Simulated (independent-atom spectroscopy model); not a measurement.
Model calculation of the angle-resolved photoelectron peak ratio of a uniform film on a substrate, with effective attenuation lengths from TPP-2M inelastic mean free paths (nominal band gaps) corrected for elastic scattering by the single-scattering albedo, Dirac-Hartree-Slater cross sections, magic-angle geometry in the dipole approximation. Angles are from the surface normal. Film Co (8.35 g/cm³) on SiO₂ (2.2 g/cm³), photon energy 1253.6 eV, peaks Co 2p3/2 (film) and O 1s (substrate).

Attenuation lengths: 0.676 nm for the film peak in the film, 0.946 nm for the substrate peak in the film and 2.05 nm in the substrate.

Question: The model is R = R∞·[1 − exp(−d/(L_f cos θ))]/exp(−d/(L_s cos θ)), with L_f and L_s the lengths of the film and substrate peaks in the film, and R∞ = 2.657 the ratio of the two bulk signals. How thick is the film?

```
emission angle (°)  film/substrate ratio
                 0                  3.20
                10                  3.26
                20                  3.46
                30                  3.86
                40                  4.56
                45                  5.10
                50                  5.87
                55                  6.98
```

Answer: d = 0.64 nm. At normal emission 1 − exp(−d/L_f) = 0.612 and exp(−d/L_s) = 0.508, which gives R ≈ 3.20.
